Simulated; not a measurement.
**How far is this In5O from the hull?**

The calculation used an electronic-structure code, DFT PBE, scalar-relativistic, plane waves, PAW. All cells share a 420 eV cutoff and Γ-centred k meshes spaced at most about 0.3 Å⁻¹ (about 0.25 or finer for metals, 2π included). No spin polarisation.

Formation energies are uncorrected and refer to the elements' standard structures at the same level (O₂ as a molecule).

All energies are static (0 K, no zero-point motion). Weakly bound directions are ill-defined at this level, which has no dispersion term (In5O P6/mmm).

The competitors are the elements and 4 reference phases of this chemical system (from databases or known types: In2O, In2O3, InO, InO2), relaxed at the same level; other known phases may be missing.

The candidate was reached from: random cell.

```cif
data_structure
_symmetry_space_group_name_H-M 'P6/mmm'
_symmetry_Int_Tables_number 191
_cell_length_a 6.0906
_cell_length_b 6.0906
_cell_length_c 8.3656
_cell_angle_alpha 90.000
_cell_angle_beta 90.000
_cell_angle_gamma 120.000
_cell_volume 268.75
loop_
_atom_site_label
_atom_site_type_symbol
_atom_site_symmetry_multiplicity
_atom_site_Wyckoff_symbol
_atom_site_fract_x
_atom_site_fract_y
_atom_site_fract_z
_atom_site_occupancy
In1 In 2 e 0.00000 0.00000 0.75967 1
In2 In 3 g 0.50000 0.00000 0.50000 1
O1 O 1 b 0.00000 0.00000 0.50000 1
```

Problem. Is it stable, and against what?

Solution. Not stable. Its formation energy is 0.070 eV/atom. The lowest competing mixture at this composition is this:

| phase | space group | source | share of atoms | ΔE_f (eV/atom) |
| --- | --- | --- | --- | --- |
| In | - | element | 0.7222 | -0.0017 |
| In2O3 | Ia-3 (No. 206) | Materials Project | 0.2778 | -1.556 |

The lowest database cell of In (-0.0017) lies slightly below the reference, hence the non-zero entry.

The mixture lies at -0.433 eV/atom, and the candidate lies 0.50 eV/atom above it. The candidate matches no cell in the subsets of the Crystallography Open Database and the Materials Project at hand. The margin is far too high for a likely synthesis.
